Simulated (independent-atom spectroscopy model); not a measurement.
Simulated ion backscattering from a thin film (Rutherford cross sections with L'Ecuyer screening, mean atomic weights, no energy loss or resonances); ideal resolution, and atoms about as light as the ion give no peak. Conditions: 0.3 MeV ¹H ions, scattering angle 150°.

Task: Which composition gives this spectrum?

```csv
energy (keV),relative intensity
261.0,5.0
282.8,24.7
292.1,100.0
```

In this model the signal per atom, relative to the largest, is 0.0501 for the peak at 261.0, 0.247 for the peak at 282.8, 1.00 for the peak at 292.1.

A. PrAl₃Cu
B. PrAl₈Cu₄
C. Pr₂Al₅Cu₅
D. PrAlCu

Result: D. Assignments: 261.0 Al, 282.8 Cu, 292.1 Pr. Intensity over signal per atom gives Al 5.0/0.0501 ≈ 100, Cu 24.7/0.247 ≈ 100, Pr 100.0/1.00 ≈ 100, in the ratio 1 : 1 : 1.
